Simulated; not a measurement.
Cu:
```
CELL_PARAMETERS angstrom
      2.42955     0.00000     0.00000
     -1.21478     2.10405     0.00000
      0.00000     0.00000    26.00000
ATOMIC_POSITIONS crystal
  Cu 0.00000 0.00000 0.50000
```
Free-standing layer in the xy plane with vacuum along z and no interaction between images.

In-plane strain on the PBE-relaxed layer, atoms relaxed; PBE (plane waves, PAW). Strained cells keep their symmetry and size, so buckling under compression is not allowed; words on stability below refer to the unstrained layer.

| strain x / y (%) | ΔE (meV/atom) | tension xx (N/m) | tension yy (N/m) | work function (eV) |
|---|---|---|---|---|
| -4 / -4 | 61.6 | -5.43 | -5.43 | 4.79 |
| -2 / -2 | (withheld) | (withheld) | (withheld) | (withheld) |
| -1 / 0 | 1.2 | -0.78 | -0.30 | 4.87 |
| 0 / 0 | 0.0 | 0.00 | 0.00 | 4.88 |
| 1 / 0 | (withheld) | (withheld) | (withheld) | (withheld) |
| 2 / 2 | 12.2 | 1.80 | 1.80 | 4.91 |
| 4 / 4 | 45.2 | 3.16 | 3.16 | 4.93 |

Task: Fill in the missing entries.

Result: 
- -2 / -2, ΔE (meV/atom): 14.2
- -2 / -2, tension xx (N/m): -2.36
- -2 / -2, tension yy (N/m): -2.36
- -2 / -2, work function (eV): 4.84
- 1 / 0, ΔE (meV/atom): 1.1
- 1 / 0, tension xx (N/m): 0.69
- 1 / 0, tension yy (N/m): 0.29
- 1 / 0, work function (eV): 4.89

Space group P6/mmm (flat triangular-type). The layer was typed in or built on a layer type; whether it exists free-standing was not checked. It is flat by the symmetry kept. The PBE relaxation kept the symmetry of its start; its stability against distortions is not shown here. No spin polarisation was allowed.

Potentials: the later of the program's two PAW sets.
